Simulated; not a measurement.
MgSe:
```yaml
crystal:
  lattice:
    - [0.00000, 2.99755, 2.99755]
    - [2.99755, 0.00000, 2.99755]
    - [2.99755, 2.99755, 0.00000]
  atoms:
    - { symbol: Se, position: [0.75000, 0.75000, 0.75000] }
    - { symbol: Mg, position: [0.00000, 0.00000, 0.00000] }
```

x, y and z are the axes in which the lattice vectors are written.

Question: Give the proper piezoelectric stress tensor with relaxed ions from plane-wave PAW PBE.

Answer: In C/m², rows x, y, z, Voigt columns; mesh uncertainty up to 0.00.
```
 0.00   0.00   0.00  -0.17   0.00   0.00
 0.00   0.00   0.00   0.00  -0.17   0.00
 0.00   0.00   0.00   0.00   0.00  -0.17
```

The elastic tensor of the same run (GPa):

```tsv
	1	2	3	4	5	6
1	57.3	38.8	38.8	0.0	0.0	0.0
2	38.8	57.3	38.8	0.0	0.0	0.0
3	38.8	38.8	57.3	0.0	0.0	0.0
4	0.0	0.0	0.0	23.5	0.0	0.0
5	0.0	0.0	0.0	0.0	23.5	0.0
6	0.0	0.0	0.0	0.0	0.0	23.5
```

Question: Convert to strain constants d = e·S.

Answer: In pC/N:
```
 0.0   0.0   0.0  -7.4   0.0   0.0
 0.0   0.0   0.0   0.0  -7.4   0.0
 0.0   0.0   0.0   0.0   0.0  -7.4
```

Space group F-43m (zinc blende). A made-up cell: these elements were put on the sites of a structure type; the Crystallography Open Database copy checked does not list it. COD files the formula under space group No. 225, so this cell is another polymorph or a model. Its standing as an ambient phase is unchecked. The cell was relaxed with PBE under the symmetry of its start; phonons on a q-mesh show no instability.

Potentials: the later of the program's two PAW sets.
